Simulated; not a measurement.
Problem. AlRu (CsCl type, Pm-3m) is relaxed with the unnamed program at the PBE level (PAW). What lattice parameters of the conventional cell result?

Solution. a = 3.004 Å.

The PBE relaxation kept the symmetry of its start. No spin polarisation was allowed.

Potentials: the later of the program's two PAW sets.
